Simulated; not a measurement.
Is this Cr2C structure a true minimum?

The structure comes from a generated guess, relaxed at this level; another structure or a mixture of phases may lie lower.

Theory: DFT PBE, scalar-relativistic, plane waves, PAW. Plane waves to 420 eV, a k mesh through Γ of 26×26×26 on the computed 3-atom cell and Gaussian smearing (0.10 eV); no spin polarisation.

The cell below (3 atoms, space group I4/mmm (No. 139)) is relaxed within its symmetry.

```
Cr C
1.0
    -1.27127    1.27127    4.32729
     1.27127   -1.27127    4.32729
     1.27127    1.27127   -4.32729
Cr C
2 1
Direct
  0.86923 0.86923 0.00000
  0.13077 0.13077 0.00000
  0.50000 0.50000 0.00000
```

For the test a repeat of it with 6 atoms (edges 3.60, 3.60, 4.69 Å) was strained at random (σ = 1.5 % a component), the atoms were moved at random (σ = 0.10 Å), and all was relaxed again on a coarse 6×6×6 mesh (in the run’s order of axes) with 0.20 eV smearing, with no symmetry imposed.


Question: What happens?

Answer: It returns, within 1 meV/atom of the unmoved cell on that mesh and with the same symmetry when read at 0.1 Å. No instability shows in this cell; modes of other wave vectors, which need another repeat, aren't tested.

Wall time of the runs with 3 to 6 atoms in the input, where recorded: PBE single point (2 runs), 1.6 to 2.6 s each; PBE cell relaxation (2 runs), 44 to 53 s each. They ran on 4 threads of Arm Neoverse V1. This isn't a like-for-like benchmark. The hosts were shared with other jobs. The program was a development build.
